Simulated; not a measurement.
LaN:
```cif
data_LaN
_chemical_formula_sum 'La1 N1'
_space_group_name_H-M_alt 'P 1'
_space_group_IT_number 1
_cell_length_a 3.75141
_cell_length_b 3.75141
_cell_length_c 3.75141
_cell_angle_alpha 60.000
_cell_angle_beta 60.000
_cell_angle_gamma 60.000
loop_
_space_group_symop_operation_xyz
  'x, y, z'
loop_
_atom_site_label
_atom_site_type_symbol
_atom_site_fract_x
_atom_site_fract_y
_atom_site_fract_z
_atom_site_occupancy
La1 La 0.00000 0.00000 0.00000 1
N1 N 0.50000 0.50000 0.50000 1
```

Relaxed with DFT-r²SCAN with PAW potentials. Indices refer to the conventional cell of Fm-3m, a = 5.3053 Å, b = 5.3053 Å, c = 5.3053 Å, α = 90.00°, β = 90.00°, γ = 90.00°.

### Question
Simulate the powder diffraction pattern (Mo Kα, λ = 0.71073 Å; lines above 1 %) up to 2θ = 45°.

### Answer
Simulated powder pattern, Mo Kα, λ = 0.71073 Å (kinematic, ideal powder, no thermal factors, no anomalous dispersion; the 30 strongest lines at most, above 1 %, up to 2θ = 45°):

```csv
2θ (°),d (Å),I/Imax (%),hkl
13.32,3.063,100,(111)
15.40,2.653,80,(200)
21.84,1.876,60,(220)
25.67,1.600,54,(311)
26.83,1.532,22,(222)
31.08,1.326,10,(400)
33.95,1.217,24,(331)
34.86,1.186,29,(420)
38.31,1.083,21,(422)
40.74,1.021,18,(511)+(333)
44.53,0.938,6.3,(440)
```

The start of the workflow was typed in or built on a structure type; the Crystallography Open Database files this formula in space group No. 225, but the cells were not matched. Its standing as an ambient phase is unchecked. Symmetry was held in the r²SCAN relaxation; whether a distortion lowers the energy is not shown. Scalar-relativistic: spin–orbit coupling is off unless named, which matters more the heavier the elements.

Potentials: the later of the program's two PAW sets.
